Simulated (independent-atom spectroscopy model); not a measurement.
# X-ray fluorescence of KCr₅Se₈

Material: KCr₅Se₈, density 5.009 g/cm³ (from a DFT-relaxed cell). Calculated with the Sherman equation for a thick sample under monochromatic light: primary fluorescence only, ideal detector. Only a fixed set of main lines is modelled (Kα, Kβ; from Sc Lℓ, Lη, Lα, Lβ1-4,6,15, Lγ1-3; from Gd Mα and Mβ, which are rough), and Siegbahn partners within 80 eV are merged at their weighted mean. Lines under 1 keV or 0.3 % are left out.

Conditions: 22.163 keV photons, incidence 60°, take-off 40° from the surface.

```
energy (keV)  assignment  relative intensity  depth (μm)
       5.412    Cr Kα1,2                 2.9         5.8
       5.947    Cr Kβ1,3                0.46         7.2
      11.208    Se Kα1,2               100.0          17
      12.494    Se Kβ1,3                18.3          21
      12.652      Se Kβ2                 1.0          21
```

The depth is the 1/e sampling depth of each line in this geometry.

No peak is listed for K: its lines are not excited, lie outside the range or fall under the cut.
